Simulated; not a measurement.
Input file for the program:

Input:
```yaml
crystal:
  lattice:
    - [3.8362280727, 0.0, 0.0]
    - [0.0, 13.0033891141, 0.0]
    - [0.0, 0.0, 3.8763561909]
  atoms:
    - { symbol: Ta, position: [0.0, 0.1459171538, 0.0300305829] }
    - { symbol: Ta, position: [0.0, 0.8540828462, 0.0300305829] }
    - { symbol: Ta, position: [0.5, 0.3540828462, 0.9699694171] }
    - { symbol: Ta, position: [0.5, 0.6459171538, 0.9699694171] }
    - { symbol: O, position: [0.5, 0.1851241266, 0.0027472823] }
    - { symbol: O, position: [0.5, 0.8148758734, 0.0027472823] }
    - { symbol: O, position: [0.0, 0.3148758734, 0.9972527177] }
    - { symbol: O, position: [0.0, 0.6851241266, 0.9972527177] }
    - { symbol: O, position: [0.0, 0.8507472796, 0.5095464833] }
    - { symbol: O, position: [0.0, 0.1492527204, 0.5095464833] }
    - { symbol: O, position: [0.5, 0.6492527204, 0.4904535167] }
    - { symbol: O, position: [0.5, 0.3507472796, 0.4904535167] }
    - { symbol: O, position: [0.5, 0.5, 0.9937319303] }
    - { symbol: O, position: [0.0, 0.0, 0.0062680697] }
kpoints:
  mp_grid: { grid: [7, 3, 7] }
  band_path:
    path:
      - [[0.0, 0.0, 0.0], [0.5, 0.0, 0.0], [0.5, 0.5, 0.0], [0.0, 0.5, 0.0], [0.0, 0.0, 0.0], [0.0, 0.0, 0.5], [0.5, 0.0, 0.5], [0.5, 0.5, 0.5], [0.0, 0.5, 0.5], [0.0, 0.0, 0.5]]  # Γ-X-S-Y-Γ-Z-U-R-T-Z
      - [[0.5, 0.0, 0.0], [0.5, 0.0, 0.5]]  # X-U
      - [[0.0, 0.5, 0.0], [0.0, 0.5, 0.5]]  # Y-T
      - [[0.5, 0.5, 0.0], [0.5, 0.5, 0.5]]  # S-R
      - [VBM, CBM]
    npoints: 5
hamiltonian:
  xc: r2scan
  pseudopotentials: { kind: paw }
scf:
  n_extra_bands: 28
  convergence: { dr2_threshold: 0.0000000001 }
  occupations: { method: fixed }
checkpoint: { write: static.run }
output:
  forces: true
  stress: true
  eigenvalues: true
  cutoff_correction: 700 eV
  dos:
    e_range: [-15.0, 12.0]
    de: 0.05
    nscf_kmesh: { grid: [11, 4, 11] }
    projected: { site_lists: { cell: [O, Ta] } }
```

Output (shortened):

```
Pseudopotential: Ta, paw, valence charge 13
Pseudopotential: O, paw, valence charge 6
Functional definition: r2SCAN
Crystal: 14 atoms, lattice volume = 193.368 Å³
Basis set: ecut = 500 eV, 4869 PW (Γ), exchange–correlation on 120×384×120 points (64 copies of the dense FFT grid, shifted against one another)
Bands: 84, of which v1, the nominal top of the filled ones, is band 56 counted from 1 (55 counted from 0)
Symmetry: 8 space group operations
Space group: Pmmn (ITA 59), of the structure as read, at distance tolerance 5.8e-5 Å
k-points: 32 of 147
SCF iter   1: F=—  HF=-45480.023105 eV  |F-HF|=—  |Δ(HF+E_count)|=         —  Δρ=1.04e-2  dr2=2.37e-1  dr2_τ=9.40e-1  ethr=1.77e-3  ⟨swp⟩=4.6  Hψ=9242  notcnv=0  defer=811
preconditioner: auto → Resta (q_TF=auto, 2.491 Å⁻¹)
SCF iter   2: F=—  HF=-45480.176501 eV  |F-HF|=—  |Δ(HF+E_count)|=   1.53e-1  Δρ=5.48e-3  dr2=2.08e-2  dr2_τ=1.39e-2  ethr=2.12e-4  ⟨swp⟩=2.2  Hψ=4443  notcnv=0  defer=829
SCF iter   3: F=—  HF=-45480.178191 eV  |F-HF|=—  |Δ(HF+E_count)|=   1.69e-3  Δρ=2.49e-3  dr2=6.78e-3  dr2_τ=8.42e-4  ethr=1.86e-5  ⟨swp⟩=2.1  Hψ=3071  notcnv=0  defer=832
SCF iter   4: F=—  HF=-45480.178731 eV  |F-HF|=—  |Δ(HF+E_count)|=   5.40e-4  Δρ=5.35e-4  dr2=4.34e-4  dr2_τ=8.11e-5  ethr=6.05e-6  ⟨swp⟩=2.0  Hψ=3006  notcnv=0  defer=832
SCF iter   5: F=—  HF=-45480.178703 eV  |F-HF|=—  |Δ(HF+E_count)|=   2.85e-5  Δρ=1.55e-4  dr2=3.74e-5  dr2_τ=5.65e-6  ethr=3.88e-7  ⟨swp⟩=2.0  Hψ=3272  notcnv=0  defer=764
SCF iter   6: F=—  HF=-45480.178719 eV  |F-HF|=—  |Δ(HF+E_count)|=   1.57e-5  Δρ=5.03e-5  dr2=6.00e-6  dr2_τ=3.69e-7  ethr=3.34e-8  ⟨swp⟩=2.1  Hψ=3272  notcnv=0  defer=696
SCF iter   7: F=—  HF=-45480.178972 eV  |F-HF|=—  |Δ(HF+E_count)|=   2.54e-4  Δρ=1.25e-5  dr2=3.54e-7  dr2_τ=2.42e-8  ethr=5.36e-9  ⟨swp⟩=2.0  Hψ=3136  notcnv=0  defer=696
SCF iter   8: F=—  HF=-45480.178973 eV  |F-HF|=—  |Δ(HF+E_count)|=   2.06e-7  Δρ=3.11e-6  dr2=2.59e-8  dr2_τ=1.08e-9  ethr=3.16e-10  ⟨swp⟩=2.1  Hψ=2966  notcnv=0  defer=696
SCF iter  12: F=-45480.178973 eV  HF=-45480.178973 eV  |F-HF|=0.00e0  |Δ(HF+E_count)|=  1.60e-10  Δρ=4.27e-8  dr2=4.29e-12  dr2_τ=2.01e-13  ethr=1.00e-12  ⟨swp⟩=11.8  Hψ=13736  notcnv=0
SCF 1 converged in 12 iterations: F = -45480.178973 eV  dr2 = 4.29e-12
NSCF: frozen V_eff on 64 k-points
NSCF: frozen V_eff on 64 k-points
NSCF: frozen V_eff on 64 k-points
NSCF: frozen V_eff on 64 k-points
NSCF: frozen V_eff on 33 k-points
NSCF: frozen V_eff on 24 k-points
NSCF: frozen V_eff on 29 k-points
NSCF: frozen V_eff on 18 k-points
NSCF: frozen V_eff on 14 k-points
NSCF: frozen V_eff on 7 k-points
NSCF: frozen V_eff on 70 k-points
NSCF: frozen V_eff on 108 k-points
SCF converged after 12 iterations
Free energy (F): -45480.178973 eV
Harris-Foulkes:  -45480.178973 eV  (|F-HF|=0.00e0)
Internal energy: -45480.178973 eV  (E = F + TS)
E sigma→0 (E₀):  -45480.178973 eV
Estimated correction to a cutoff of 700 eV: -0.054480 eV
Fermi energy:    6.614297 eV
--- Per-component energies (eV) ---
  E_band       = -1200.501059
  E_kinetic    = 3216.152737
  E_local      = -8844.808602  (includes V_loc(G=0)·N_el)
  E_nonlocal   = 532.091909
  E_hartree    = 3287.100934
  E_xc         = -1546.472702
  E_vxc        = -1936.922691  (∫ρ·V_xc dr)
  E_paw        = -35293.880862  (= ΣΔE_a)
  E_vpaw       = -853.748664  (= ΣTr[D̂ρ^β])
  E_aug_tail   = 0.010725  (compensation charges beyond the density's cutoff)
  E_vtau       = 112.521648  (kinetic-family band-sum trace: ∫τ·v_τ [+ j·A + Jᵃ·Aᵃ] dr)
  E_ewald      = -6827.028581
  E_core_change = -3.344530  (= ΣΔE_core)
  E_smearing   =  0.000000  (= −TS)
  E_closure    =  0.000000  (closes the sum)
  Σ components = -45480.178973   (vs F -45480.178973, Δ=0.00e0)
  [band-id]    e_kinetic+e_local+e_nonlocal+2·e_hartree+e_vxc+e_vpaw+e_augmentation_tail+e_vtau = -1200.501070   (vs E_band -1200.501059, Δ=-1.02e-5)
--- Forces (eV/Å), atoms counted from 1 ---
  atom   1  Ta     0.00000000     0.00108827    -0.00106229
  atom   2  Ta     0.00000000    -0.00108827    -0.00106229
  atom   3  Ta     0.00000000    -0.00108827     0.00106229
  atom   4  Ta     0.00000000     0.00108827     0.00106229
  atom   5  O      0.00000000     0.00127536     0.00015842
  atom   6  O      0.00000000    -0.00127536     0.00015842
  atom   7  O      0.00000000    -0.00127536    -0.00015842
  atom   8  O      0.00000000     0.00127536    -0.00015842
  atom   9  O      0.00000000     0.00103659     0.00089371
  atom  10  O      0.00000000    -0.00103659     0.00089371
  atom  11  O      0.00000000    -0.00103659    -0.00089371
  atom  12  O      0.00000000     0.00103659    -0.00089371
  atom  13  O      0.00000000     0.00000000    -0.00010050
  atom  14  O      0.00000000     0.00000000     0.00010050
  max |Σ_I F_I| component: 6.51e-19 eV/Å
--- Stress (GPa, compression-positive) ---
        0.005995       0.000000       0.000000
        0.000000      -0.007490       0.000000
        0.000000       0.000000       0.003275
  P = ⅓ Tr σ = 0.0006 GPa (0.006 kbar)
--- Band table (eV; the first three rows and the last of 32) ---
  k-point 0: bands = ["-62.8077", "-62.8072", "-62.7994", "-62.7988", "-28.9125", "-28.8216", "-28.7453", "-28.7130", "-28.7095", "-28.6504", "-28.6499", "-28.6464", "-28.5565", "-28.5528", "-28.5420", "-28.5383", "-12.7903", "-12.6164", "-12.0364", …
  k-point 1: bands = ["-62.8076", "-62.8071", "-62.7992", "-62.7987", "-28.9114", "-28.8205", "-28.7444", "-28.7120", "-28.7085", "-28.6499", "-28.6490", "-28.6455", "-28.5817", "-28.5777", "-28.5667", "-28.5628", "-12.7606", "-12.5874", "-12.0273", …
  k-point 2: bands = ["-62.8073", "-62.8068", "-62.7990", "-62.7984", "-28.9089", "-28.8183", "-28.7427", "-28.7098", "-28.7063", "-28.6515", "-28.6469", "-28.6434", "-28.6373", "-28.6300", "-28.6215", "-28.6174", "-12.7100", "-12.5393", "-12.0130", …
  k-point 31: bands = ["-62.8026", "-62.8024", "-62.8007", "-62.8005", "-28.8988", "-28.8878", "-28.8576", "-28.8527", "-28.7246", "-28.7237", "-28.6739", "-28.6708", "-28.6682", "-28.6656", "-28.6620", "-28.6604", "-11.7851", "-11.7149", "-11.4162", …
```

Cost: very roughly 4 core-minutes on shared cores.

The workflow started from a Materials Project entry (that database holds measured and hypothetical structures alike); the Crystallography Open Database copy checked does not list it. COD files the formula under space group No. 49, so this cell is another polymorph or a model. Its standing as an ambient phase is unchecked. The cell was relaxed with r²SCAN under the symmetry of its start; its stability against distortions is not shown here. The run is not spin-polarised. Spin–orbit coupling is left out wherever it is not named.

Potentials: the later of the program's two PAW sets.

The program is a plane-wave DFT code.
